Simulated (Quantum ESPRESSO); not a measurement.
TlI (changed cell): field gradients at the nuclei

```xyz
2
Lattice="0.0000 3.5386 3.4858 3.5386 0.0000 3.4858 3.5386 3.5386 0.0000" Properties=species:S:1:pos:R:3 pbc="T T T"
Tl     0.0000     0.0000     0.0000
I      3.5386     3.5386     3.4858
```
The cell was made here from a computed Materials Project entry: strained by -1 % along the cube axis and by +0.5 % across it, atoms relaxed (PBE without dispersion, pw.x of a modified build of Quantum ESPRESSO, symmetry kept). The parent is TlI in Fm-3m; whether this form has been observed was not checked. Stability against distortions was not tested.

Principal values are ordered |Vxx| ≤ |Vyy| ≤ |Vzz|, η = (Vxx − Vyy)/Vzz, and C_Q = eQVzz/h is given by its size. Cores are frozen. Tl, I had no test against all-electron runs. Spin–orbit coupling is left out, a limit on Tl, I.

Quadrupole moments taken as inputs (sizes, barn, from the tables of PySCF and pymatgen): ¹²⁷I 0.696.

Task: What do the calculations give at each independent site (field gradients by the PAW reconstruction of the field gradient on a scalar-relativistic PBE ground state (Quantum ESPRESSO, JTH datasets), 20 Ha, k-mesh 6×6×6 through Γ)?

Result: 
```tsv
site	site symmetry	Vzz (10²¹ V/m²)	η_Q	∣C_Q∣ (MHz)
Tl (atom 1)	4/mmm	-2.19	0.00	–
I (atom 2)	4/mmm	0.26	0.00	4.41 (¹²⁷I)
```
